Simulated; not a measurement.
# ZrGeOs: what symmetry allows forces and stress to be

```
Zr Ge Os
1.0
     6.94745    0.00000    0.00000
    -3.47372    6.01666    0.00000
     0.00000    0.00000    4.04171
Zr Ge Os
3 3 3
Direct
  0.40334 0.42000 0.50429
  0.58000 0.98334 0.50429
  0.01666 0.59666 0.50429
  0.66667 0.33333 0.94650
  0.33333 0.66667 0.99986
  0.00000 0.00000 0.50928
  0.76442 0.75839 0.01050
  0.24161 0.00603 0.01050
  0.99397 0.23558 0.01050
```

Level of theory: DFT PBE, scalar-relativistic, plane waves, PAW.

Plane waves to 420 eV, a k mesh through Γ of 6×6×8 on the computed 9-atom cell and Gaussian smearing (0.10 eV); no spin polarisation.

This distorted cell has space group P3, with 3 operations.

Q: Without a calculation: in which directions can each atom feel a force?

A: A force must be left unchanged by every operation that keeps its atom in place, so it lies in the space that those operations leave fixed. Atoms that the group maps onto each other feel forces of one size.
```json
{"atom": "Zr1", "site symmetry": "1", "operations at the site": "1", "equivalent to atom": "1", "allowed force (Cartesian)": "any direction"}
{"atom": "Zr2", "site symmetry": "1", "operations at the site": "1", "equivalent to atom": "1", "allowed force (Cartesian)": "any direction"}
{"atom": "Zr3", "site symmetry": "1", "operations at the site": "1", "equivalent to atom": "1", "allowed force (Cartesian)": "any direction"}
{"atom": "Ge4", "site symmetry": "3..", "operations at the site": "3", "equivalent to atom": "4", "allowed force (Cartesian)": "along (0.00, 0.00, 1.00)"}
{"atom": "Ge5", "site symmetry": "3..", "operations at the site": "3", "equivalent to atom": "5", "allowed force (Cartesian)": "along (0.00, 0.00, 1.00)"}
{"atom": "Ge6", "site symmetry": "3..", "operations at the site": "3", "equivalent to atom": "6", "allowed force (Cartesian)": "along (0.00, 0.00, 1.00)"}
{"atom": "Os7", "site symmetry": "1", "operations at the site": "1", "equivalent to atom": "7", "allowed force (Cartesian)": "any direction"}
{"atom": "Os8", "site symmetry": "1", "operations at the site": "1", "equivalent to atom": "7", "allowed force (Cartesian)": "any direction"}
{"atom": "Os9", "site symmetry": "1", "operations at the site": "1", "equivalent to atom": "7", "allowed force (Cartesian)": "any direction"}
```

That leaves 9 independent force components of 27, tied by 1 condition that the forces sum to zero, so 8 remain. A relaxation in this cell that keeps the symmetry moves the atoms in these directions alone.

Q: And the stress tensor?

A: It must be invariant under the point group, which leaves 2 independent components: yz, xz, xy vanish; xx = yy.

Q: Do the computed values obey this?

A: Yes. Forces (eV/Å):
```
Zr1  0.759 -0.279 -0.428
Zr2 -0.138  0.797 -0.428
Zr3 -0.621 -0.518 -0.428
Ge4  0.000  0.000  1.248
Ge5  0.000  0.000  0.183
Ge6  0.000  0.000  0.032
Os7 -0.535  0.048 -0.059
Os8  0.225 -0.487 -0.059
Os9  0.309  0.439 -0.059
```

Stress (GPa, compression positive, xx yy zz yz xz xy): -14.50 -14.50 -17.56 0.00 0.00 0.00. The program imposes the same operations on density, forces and stress, so this confirms the analysis and is no independent test of the calculation.

Spin–orbit coupling is left out, which can shift energies with elements as heavy as these.

Cost: 1 run of about 1.8 core-minutes, on Arm Neoverse V2 (shared hosts).